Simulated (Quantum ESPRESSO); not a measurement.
```
YBrO
1.0
    3.84087     0.00000     0.00000
    0.00000     3.84087     0.00000
    0.00000     0.00000     8.64318
Y Br O
2 2 2
Direct
  0.00000   0.50000   0.13019
  0.50000   0.00000   0.86981
  0.00000   0.50000   0.67878
  0.50000   0.00000   0.32122
  0.00000   0.00000   0.00000
  0.50000   0.50000   0.00000
```
The cell comes from the Materials Project (a computed structure). It is YBrO in P4/nmm; whether this form has been observed was not checked. Stability against distortions was not tested. The layers lie 3.1 Å apart; this gap hangs on dispersion, and neither it nor the stacking was checked against the measured crystal. The run has no spin polarisation.

With PBE (a modified build of Quantum ESPRESSO; gradients by PAW reconstruction on its ground state; JTH PAW datasets, 22.5 Ha):

```
quantity          PBE
-------------  ------
Vzz Y (a.u.)    0.755
Vzz Br (a.u.)  -0.803
```

Cores are frozen. Against all-electron runs on small test molecules, this scheme's |Vzz| missed by −5 % on Br, −2 to +6 % on O. Y had no test against all-electron runs.

What does the LDA, on its own JTH datasets and the same geometry, give?


```csv
quantity,LDA,LDA − PBE
Vzz Y (a.u.),0.769,+0.015
Vzz Br (a.u.),-0.827,-0.024
```

As single numbers, gradients under 0.02 a.u. lie near what cutoff and mesh leave (some 0.003 a.u. in our sweeps).
